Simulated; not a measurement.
Crystals of one structure type (NiAs type), relaxed and computed with DFT-PBE with PAW potentials.

| crystal | a (Å) | V (Å³/atom) | ΔH_f (eV/atom) | spin order and moments (μB) |
|---|---|---|---|---|
| VSi | 2.811 | 13.25 | -0.35 | moments vanished |
| SiGe | 3.675 | 18.39 | 0.40 | not spin-polarised |
| YSi | 3.835 | 25.07 | -0.37 | not spin-polarised |
| ZrSi | 3.740 | 20.68 | -0.50 | not spin-polarised |
| NbSi | 3.189 | 16.55 | -0.35 | not spin-polarised |
| SiRh | ___ | ___ | ___ | not spin-polarised |
| HfSi | 3.738 | 20.12 | -0.44 | not spin-polarised |
| TaSi | 3.045 | 16.04 | -0.28 | not spin-polarised |

Question: What belongs in the gaps?

Answer: 
- SiRh, a (Å): 3.535
- SiRh, V (Å³/atom): 14.86
- SiRh, ΔH_f (eV/atom): -0.65

Constructed cells (a structure type filled with these elements, in neither database checked): VSi, NiAs type; SiGe, NiAs type; YSi, NiAs type; ZrSi, NiAs type; NbSi, NiAs type; SiRh, NiAs type; HfSi, NiAs type; TaSi, NiAs type. Began spin-polarised and lost the moments: VSi, NiAs type. All cells were relaxed under the symmetry of their starts (and spin orders); stability against distortions was not tested throughout. Rows with no word on spin ran without spin polarisation. Scalar-relativistic: spin–orbit coupling is off unless named, which matters more the heavier the elements.

Potentials: the later of the program's two PAW sets.

Formation energies count from the lowest solids of the elements computed at the same level, not from gases.
